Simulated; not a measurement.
# CsRb3: how the smearing width on a coarse mesh moves the results

The calculation used DFT PBE, scalar-relativistic, plane waves, PAW.

```yaml
crystal:
  lattice:
    - [-3.70127, 3.70127, 7.41769]
    - [3.70127, -3.70127, 7.41769]
    - [3.70127, 3.70127, -7.41769]
  atoms:
    - { symbol: Cs, position: [0.00000, 0.00000, 0.00000] }
    - { symbol: Rb, position: [0.75000, 0.25000, 0.50000] }
    - { symbol: Rb, position: [0.25000, 0.75000, 0.50000] }
    - { symbol: Rb, position: [0.50000, 0.50000, 0.00000] }
```

```json
{"plane-wave cutoff": "420 eV", "Γ-centred k-mesh": "4×4×4", "spin treatment": "unpolarised"}
```

The atoms stay fixed while the smearing width on a coarse mesh is varied. ΔE is the energy extrapolated to zero smearing, less that of the reference run (8×8×8 Γ-centred mesh, Gaussian smearing 0.1 eV). The cell isn't necessarily relaxed at this level. Spin–orbit coupling is left out. Pressure is positive in compression.

| rule, width (eV) | ΔE (meV/atom) | ΔF, free energy (meV/atom) | P (GPa) |
| --- | --- | --- | --- |
| Gaussian 0.01 | -1.04 | 1.32 | -0.11 |
| Gaussian 0.05 | ? | ? | ? |
| Gaussian 0.1 | -0.87 | -0.53 | -0.11 |
| Gaussian 0.2 | -0.21 | -7.56 | -0.10 |

Fill in the withheld rows.

The withheld rows:

```csv
"rule, width (eV)",ΔE (meV/atom),"ΔF, free energy (meV/atom)",P (GPa)
Gaussian 0.05,-1.08,0.88,-0.11
```

Timing: 4 timed runs behind this (PBE single point; inputs of 4 atoms) took 3.9 to 4.1 s of wall time each, on 2 threads (processor not recorded). The program was a development build.
